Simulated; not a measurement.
K₄YSn and its competing phases

These are results of DFT PBE, scalar-relativistic, plane waves, PAW, not measurements. Settings: cutoff 420 eV, Γ-centred meshes spaced at most about 0.3 Å⁻¹, and about 0.25 Å⁻¹ or finer for metals (2π included), Gaussian smearing. No spin polarisation.

Formation energies are uncorrected and refer to the elements' standard structures at the same level. The references include grey tin.

All energies are static (0 K, no zero-point motion).

The competitors are the elements and 13 reference phases of this chemical system (from databases or known types, among them K3Sn, K4Sn23, K4Sn9, KSn, KSn2, KSn3, Y11Sn10, Y3Sn), relaxed at the same level; other known phases may be missing.

The candidate was reached from: TmAlNi4 type (P-6m2).

```
K Y Sn
1.0
     6.87881    0.00000    0.00000
    -3.43941    5.95723    0.00000
     0.00000    0.00000    6.52272
K Y Sn
4 1 1
Direct
  0.66667 0.33333 0.00000
  0.01678 0.50839 0.50000
  0.49161 0.50839 0.50000
  0.49161 0.98322 0.50000
  0.00000 0.00000 0.00000
  0.33333 0.66667 0.00000
```

Question: Where does it stand against these competitors?

Answer: Not stable. Its formation energy is 0.382 eV/atom. The lowest competing mixture at this composition is this:

```
phase         space group             source  share of atoms  ΔE_f (eV/atom)
    K                   -            element          0.6333         -0.0013
  KSn  I4_1/acd (No. 142)  Materials Project          0.0667          -0.302
Y5Sn4       Pnma (No. 62)  Materials Project          0.3000          -0.791
```

The lowest database cell of K (-0.0013) lies slightly below the reference, hence the non-zero entry.

The mixture lies at -0.258 eV/atom, and the candidate lies 0.64 eV/atom above it. The candidate matches no cell in the subsets of the Crystallography Open Database and the Materials Project at hand. The margin is far too high for a likely synthesis.
